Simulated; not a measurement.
ZnSnN$_{2}$:
```
ZnSnN2
1.0
    1.60128     0.92450     5.21216
   -1.60128     0.92450     5.21216
    0.00000    -1.84900     5.21216
Zn Sn N
1 1 2
Direct
  0.00000   0.00000   0.00000
  0.50000   0.50000   0.50000
  0.75343   0.75343   0.75343
  0.24657   0.24657   0.24657
```

Relaxed with PBE. Special points in fractions of this cell's reciprocal vectors: Γ (0.000, 0.000, 0.000); T (0.500, 0.500, 0.500); H2 (0.812, 0.188, 0.500); H0 (0.500, -0.188, 0.188); L (0.500, 0.000, 0.000); S0 (0.344, -0.344, 0.000); S2 (0.656, 0.000, 0.344); F (0.500, 0.000, 0.500).

Q: List the band energies nearest the valence-band maximum at these points for DFT-PBE with PAW potentials.

A: In eV from the valence-band maximum; about four levels below and three above (degenerate sets whole), none deeper than 8.9 eV; points with the same levels are listed once.

```
k                           below           above
--  -----------------------------  --------------
Γ   -0.93 -0.93 -0.75 -0.18 -0.18  0.45 3.38 7.80
T         -0.60 -0.60 -0.56 -0.56  2.95 3.61 7.58
H2        -4.04 -3.42 -1.47 -1.40  3.77 4.32 7.00
L         -2.61 -2.55 -2.06 -1.27  2.92 4.03 6.80
S0        -4.63 -3.26 -1.70 -1.29  3.60 4.94 6.64
F         -3.01 -2.72 -0.12 -0.08  0.62 3.58 7.46
```

Space group R-3m. The start of the workflow was typed in or built on a structure type; neither database checked (COD, Materials Project) lists it. Whether it is the stable phase at ambient conditions was not checked. Symmetry was held in the PBE relaxation; whether a distortion lowers the energy is not shown. Its formation energy is positive at this level, so the cell may be metastable or incomplete. Scalar-relativistic: spin–orbit coupling is off unless named, which matters more the heavier the elements.

Potentials: the earlier of the program's two PAW sets.
